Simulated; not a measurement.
The relaxed structure here is a generated cell of WC: the first start was made by placing the elements on the sites of a structure type, and the end was not matched to a known phase here, so it may be hypothetical. Known forms of WC include space group No. 187.

One stationary structure of WC. Space group Cmc2₁ (No. 36). These are PBE (plane waves to 420 eV, PAW, scalar-relativistic) values and carry that method's errors.

```cif
data_C4W4
_chemical_formula_sum 'C4 W4'
_space_group_name_H-M_alt 'Cmc21'
_space_group_IT_number 36
_space_group_name_Hall 'C 2c -2'
_cell_length_a 2.88994
_cell_length_b 6.36406
_cell_length_c 4.99961
_cell_angle_alpha 90.000
_cell_angle_beta 90.000
_cell_angle_gamma 90.000
loop_
_space_group_symop_operation_xyz
  'x, y, z'
  '-x, -y, z+1/2'
  '-x, y, z'
  'x, -y, z+1/2'
  'x+1/2, y+1/2, z'
  '-x+1/2, -y+1/2, z+1/2'
  '-x+1/2, y+1/2, z'
  'x+1/2, -y+1/2, z+1/2'
loop_
_atom_site_label
_atom_site_type_symbol
_atom_site_symmetry_multiplicity
_atom_site_Wyckoff_symbol
_atom_site_fract_x
_atom_site_fract_y
_atom_site_fract_z
_atom_site_occupancy
C1 C 4 a 0.00000 0.59322 0.14324 1
W1 W 4 a 0.00000 0.11343 0.82021 1
```
(The calculation used a cell of 4 atoms; values per cell refer to that cell.)

* **Volume per atom**: 11.49 Å³
* **Density**: 14.15 g/cm³
* **Band gap**: no gap (metallic)
* **Density of states at the Fermi level**: about 0.33 states/eV/atom (0.05 eV Fermi–Dirac broadening, 18×18×9 k-mesh)
* **Shortest distances**: C–W 2.07 Å; C–C 2.77 Å; W–W 2.89 Å
* **k-mesh**: 18×18×9

Band energies at high-symmetry points (eV from the Fermi level; labels of this space group; no spin-orbit coupling), from −5 eV up to 1.4 eV:

```
point                                       energies
-----  ---------------------------------------------
Γ      -4.72 -3.81 -3.20 -3.12 -2.58 -0.89 0.37 0.88
Y                 -4.08 -4.07 -1.39 -1.11 -0.10 0.72
C0                      -3.04 -2.30 -2.08 -0.49 0.64
Σ0                      -3.04 -2.30 -2.08 -0.49 0.64
Z                -4.56 -4.56 -3.77 -3.77 -1.72 -1.72
A0                           -3.77 -3.77 -0.89 -0.89
E0                           -3.77 -3.77 -0.89 -0.89
T      -3.93 -3.93 -2.96 -2.96 -0.76 -0.76 1.39 1.39
```

No spin polarisation in the result.

The run could not lose the symmetry of its start: the end is stationary, and may be a saddle point rather than a minimum.

It was reached from a disturbed copy of a Cmcm (No. 63) cell, against which it lies -0.15 eV/atom.
